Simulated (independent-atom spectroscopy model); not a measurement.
**Electron backscattering and penetration of Dy₂Pt₂O₇**

Material: Dy₂Pt₂O₇, density 10.389 g/cm³ (from a DFT-relaxed cell). Monte Carlo simulation with 6000 electron tracks, free-atom Dirac elastic cross sections and the Joy-Luo stopping power; no straggling, secondaries or channelling.

Beam tilt 30° from the normal.

```
beam (keV)  backscatter coefficient  mean exit energy / beam energy  depth holding 99 % of tracks (nm)  median deposition depth (nm)  radius holding 90 % of exits (nm)
        10                     0.45                            0.75                                320                            87                                160
        25                     0.46                            0.77                               1300                           370                                690
        30                     0.47                            0.77                               1800                           490                                940
```

Run: 1.4 s of CPU time on 1 thread of Intel(R) Xeon(R) Processor @ 2.60GHz (shared host), peak memory 0.87 GiB.
